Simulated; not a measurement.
# What moves the field gradients of LiVSiO5?

Cell of run 1: a Materials Project structure (computed, not necessarily an observed phase).

Space group P2_1/m (No. 11); a = 4.6049, b = 6.1668, c = 6.3456 Å, β = 93.99°.

```
site  Wyckoff  site symmetry       x       y       z
  Li       2d             -1  0.5000  0.0000  0.5000
   V       2e              m  0.1033  0.7500  0.7511
  Si       2e              m  0.0185  0.2500  0.7463
  O7       2e              m  0.8592  0.2500  0.9673
  O8       2e              m  0.7544  0.7500  0.6966
  O9       4f              1  0.2258  0.4643  0.7343
 O11       2e              m  0.7727  0.2500  0.5507
```

One atom of each set is listed.

All runs are DFT with the program (plane waves and PAW, scalar-relativistic unless spin–orbit coupling is named, Γ-centred meshes, Fermi–Dirac smearing where given) in this cell.

Run 1: PBE, gradients read without the response of the cores, atoms as given; 420 eV, 5×4×4 k-points, smearing 0.02 eV.
Run 2: r2SCAN, gradients read without the response of the cores, atoms as given; 500 eV, 5×4×4 k-points, smearing 0.02 eV.
Run 3: PBE, gradients read without the response of the cores, atoms as given; 300 eV, 5×4×4 k-points, smearing 0.02 eV; this cutoff lies below the one recommended for these PAW files.

```
run   V V_zz (η)  O7 V_zz (η)   O8 V_zz (η)  O9 V_zz (η)  O11 V_zz (η)
  1  4.66 (0.30)  6.42 (0.25)  -0.73 (0.27)  6.69 (0.56)   6.51 (0.70)
```

The results of the other runs, out of order. V_zz in 10²¹ V/m²; 5 of the 7 sets of like atoms are followed.

```
result   V V_zz (η)  O7 V_zz (η)   O8 V_zz (η)  O9 V_zz (η)  O11 V_zz (η)
     A  4.77 (0.31)  6.56 (0.22)  -0.50 (0.89)  6.83 (0.60)   6.58 (0.73)
     B  4.60 (0.34)  6.08 (0.26)  -0.62 (0.42)  6.36 (0.56)   6.24 (0.71)
```

Question: Which result belongs to which run?

Answer: A is run 2, B is run 3. Taken one at a time, the functional (r2SCAN with its higher cutoff) moves the tensors on these sites by up to 0.53 (largest principal value of the change, on O8), the cutoff by 0.35 (O7).

In runs 1, 2, 3 the atoms aren't at the calculated equilibrium (largest force 0.50, 0.89, 0.40 eV/Å).

Run times: 3 timed runs behind this (inputs of 16 atoms) needed 17 to 50 s of wall time each, on one thread of Intel Xeon Platinum 8375C (Ice Lake). Launch command: `dft run input.yaml --threads 1 --pin off --max-ram 3072MiB --backend cpu --events-out ev --progress --plain --runs-dir out`. The hosts were shared, so the times are rough. The program was a development build.
